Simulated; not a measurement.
SiOs:
```xyz
8
Lattice="4.7428 0.0000 0.0000 0.0000 4.7428 0.0000 0.0000 0.0000 4.7428" Properties=species:S:1:pos:R:3 pbc="T T T"
Si     0.7747     1.5967     3.1462
Si     1.5967     3.1462     0.7747
Si     3.1462     0.7747     1.5967
Si     3.9681     3.9681     3.9681
Os     4.1457     2.9685     1.7743
Os     2.9685     1.7743     4.1457
Os     1.7743     4.1457     2.9685
Os     0.5971     0.5971     0.5971
```

Relaxed with PBEsol. Special points in fractions of this cell's reciprocal vectors: Γ (0.000, 0.000, 0.000); X (0.000, 0.500, 0.000); M (0.500, 0.500, 0.000); R (0.500, 0.500, 0.500); X1 (0.500, 0.000, 0.000).

Q: List the band energies nearest the valence-band maximum at these points for PBEsol (plane waves, PAW).

A: In eV from the valence-band maximum; about four levels below and three above (degenerate sets whole), none deeper than 8.9 eV; points with the same levels are listed once.

| k | below | above |
|---|---|---|
| Γ | -0.62 -0.62 -0.62 -0.15 -0.15 | 1.41 1.41 1.41 |
| X | -0.93 -0.93 -0.17 -0.17 | 0.54 0.54 2.37 2.37 |
| M | -2.03 -2.03 -0.88 -0.88 | 1.26 1.26 1.70 1.70 |
| R | -1.16 -1.16 -1.16 -1.16 | 0.96 0.96 0.96 0.96 |

Space group P2_13. The first step of the workflow began from a Materials Project structure, measured or hypothetical; the Crystallography Open Database files this formula in space group No. 198, but the cells were not matched. Whether it is the stable phase at ambient conditions was not checked. The cell was relaxed with PBEsol under the symmetry of its start; whether a distortion lowers the energy is not shown. The run is not spin-polarised. Scalar-relativistic: spin–orbit coupling is off unless named, which matters more the heavier the elements.

Potentials: the later of the program's two PAW sets.
